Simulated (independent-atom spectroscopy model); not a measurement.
Photoelectron survey of Nd₃In

Material: Nd₃In, density 7.591 g/cm³ (from a cell in the Crystallography Open Database). Simulated survey. Each area is atoms × Dirac-Hartree-Slater cross section × dipole angular factor (unpolarised light) × TPP-2M mean free path, with flat transmission and tabulated elemental binding energies, so there are no chemical shifts. The TPP-2M gap parameter is set to 0, which shortens the paths if the solid is an insulator. Listed are full shells bound by more than 14 eV, with kinetic energy above 150 eV and area above 1 % of the strongest (a doublet is listed only if both partners pass the cuts on binding and kinetic energy, and then whole if its stronger partner passes 1 %); Auger lines and the 2s levels of N, O and F are left out, and shallow levels are bands in real solids.

Conditions: photon energy 1486.7 eV, 90° between source and analyser.

Peaks as binding energy (eV) (assignment, relative intensity): 16.9 (In 4d5/2, 2.9), 17.7 (In 4d3/2, 2.1), 21.1 (Nd 5p, 5.1), 37.5 (Nd 5s, 1.8), 73.5 (In 4p, 5.6), 120.5 (Nd 4d, 50.7), 122.9 (In 4s, 1.7), 224.6 (Nd 4p3/2, 20.9), 243.3 (Nd 4p1/2, 9.8), 319.2 (Nd 4s, 8.5), 443.9 (In 3d5/2, 21.9), 451.4 (In 3d3/2, 15.1), 665.3 (In 3p3/2, 13.6), 703.2 (In 3p1/2, 6.4), 827.2 (In 3s, 4.5), 980.4 (Nd 3d5/2, 100.0), 1003.3 (Nd 3d3/2, 66.3).

Task: How do the shares of the listed intensity compare with the atomic fractions?

Result: Nd: 78.1 % of the intensity, 75.0 % of the atoms; In: 21.9 % of the intensity, 25.0 % of the atoms. Subshell cross sections and mean free paths differ from peak to peak.
